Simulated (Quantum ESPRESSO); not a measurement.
## HfO$_{2}$: field gradients at the nuclei

```xyz
24
Lattice="5.0377 0.0000 0.0000 0.0000 9.9722 0.0000 0.0000 0.0000 5.2024" Properties=species:S:1:pos:R:3 pbc="T T T"
Hf     3.8005     1.1510     2.4186
Hf     1.2372     8.8212     2.7838
Hf     3.7561     8.8212     5.0198
Hf     1.2817     1.1510     0.1826
Hf     1.2817     3.8351     2.7838
Hf     3.7561     6.1371     2.4186
Hf     1.2372     6.1371     0.1826
Hf     3.8005     3.8351     5.0198
O      5.0255     4.7581     1.3595
O      0.0123     5.2140     3.8428
O      2.5312     5.2140     3.9607
O      2.5066     4.7581     1.2417
O      2.5066     0.2280     3.8428
O      2.5312     9.7442     1.3595
O      0.0123     9.7442     1.2417
O      5.0255     0.2280     3.9607
O      3.1526     2.8865     3.2592
O      1.8851     7.0856     1.9431
O      4.4040     7.0856     0.6580
O      0.6337     2.8865     4.5443
O      0.6337     2.0995     1.9431
O      4.4040     7.8726     3.2592
O      1.8851     7.8726     4.5443
O      3.1526     2.0995     0.6580
```
Geometry: a computed entry of the Materials Project; it was not checked against measured cells. It is HfO2 in Pbca; whether this form has been observed was not checked. Stability against distortions was not tested. The run has no spin polarisation.

Convention: |Vzz| is the largest principal value, η_Q = (Vxx − Vyy)/Vzz, |C_Q| = |eQVzz/h|. Cores are frozen. Against all-electron runs on small test molecules, this scheme's |Vzz| missed by −2 to +6 % on O. Hf had no test against all-electron runs. Spin–orbit coupling is left out, a limit on Hf.

Quadrupole moments taken as inputs (sizes, barn, from the tables of PySCF and pymatgen): ¹⁷⁷Hf 3.37, ¹⁷O 0.0256.

**Question.** What do the calculations give at each independent site (field gradients by PBE PAW (JTH datasets; density from pw.x of a modified build of Quantum ESPRESSO, gradients reconstructed from it by a script), 22.5 Ha, k-mesh 5×3×5 through Γ)?

**Answer.** 
| site | site symmetry | Vzz (a.u.) | η_Q | ∣C_Q∣ (MHz) |
|---|---|---|---|---|
| Hf (atoms 1, 2, 3, 4, 5, 6, …) | 1 | 1.101 | 0.19 | 871 (¹⁷⁷Hf) |
| O1 (atoms 9, 10, 11, 12, 13, 14, …) | 1 | -0.150 | 0.79 | 0.90 (¹⁷O) |
| O2 (atoms 17, 18, 19, 20, 21, 22, …) | 1 | -0.268 | 0.61 | 1.61 (¹⁷O) |
